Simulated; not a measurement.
A starting guess for RuW:

```
CELL_PARAMETERS angstrom
      2.81160     0.00000     0.00000
      0.00000     2.81160     0.00000
      0.00000     0.00000     3.68520
ATOMIC_POSITIONS crystal
  Ru 0.50000 0.50000 0.50000
  W  0.00000 0.00000 0.00000
```

### Question
What pressure does DFT-PBEsol with PAW potentials find here?

### Answer
0.0 GPa.

### Question
Cell and atoms are relaxed under the start's symmetry. What changes?

### Answer
The volume shrinks by 0.2 % and the energy changes by -15 meV/atom; space group P4/mmm. Structure at the end of this first relaxation, on a coarse k-mesh:
```
CELL_PARAMETERS angstrom
      2.76148     0.00000     0.00000
      0.00000     2.76148     0.00000
      0.00000     0.00000     3.81348
ATOMIC_POSITIONS crystal
  Ru 0.50000 0.50000 0.50000
  W  0.00000 0.00000 0.00000
```

A made-up cell: these elements were put on the sites of a structure type; neither database checked (COD, Materials Project) lists it. Whether it is the stable phase at ambient conditions was not checked. Symmetry was held in the PBEsol relaxation; whether a distortion lowers the energy is not shown. The run is not spin-polarised. Scalar-relativistic: spin–orbit coupling is off unless named, which matters more the heavier the elements.

Potentials: the earlier of the program's two PAW sets. The files were generated under PBE; for other functionals the program regenerates the frozen cores, and for LDA and PBEsol the local potential too.
